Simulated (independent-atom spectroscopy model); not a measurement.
# X-ray reflectivity of Co / TiN / SnO₂ / Ti / SrTiO₃

Model calculation of the specular X-ray reflectivity by Parratt recursion with Névot-Croce roughness and Henke factors; no beam divergence or background; θ is the grazing angle of incidence, not 2θ. Photon energy 6930.3 eV; layers from the top.

```tsv
layer	density (g/cm³)	thickness (nm)	roughness of its top (nm)
Co	8.78	6.6	0.3
TiN	4.63	15.5	0.72
SnO₂	6.84	2.65	0.88
Ti	4.14	9.66	0.84
SrTiO₃	5.12	substrate	0.41
```

```tsv
θ (°)	log₁₀ R
0.08	0.00
0.11	-0.01
0.14	-0.01
0.17	-0.01
0.2	-0.01
0.23	-0.01
0.26	-0.02
0.29	-0.02
0.32	-0.03
0.35	-0.07
0.38	-0.15
0.41	-0.35
0.44	-0.33
0.47	-0.37
0.5	-0.56
0.53	-0.83
0.56	-0.93
0.59	-0.94
0.62	-1.02
0.65	-1.16
0.68	-1.37
0.71	-1.69
0.74	-2.10
0.77	-2.16
0.8	-1.99
0.83	-2.00
0.86	-2.29
0.89	-3.04
0.92	-3.18
0.95	-2.56
0.98	-2.39
1.01	-2.42
1.04	-2.56
1.07	-2.68
1.1	-2.74
1.13	-2.75
1.16	-2.67
1.19	-2.57
1.22	-2.53
1.25	-2.62
```

The reflectivity stays below one half from 0.41° on. Away from its ends the grid shows 3 minima deeper than 0.02 in log₁₀ R, and log₁₀ R is -2.6 at 1.25°.
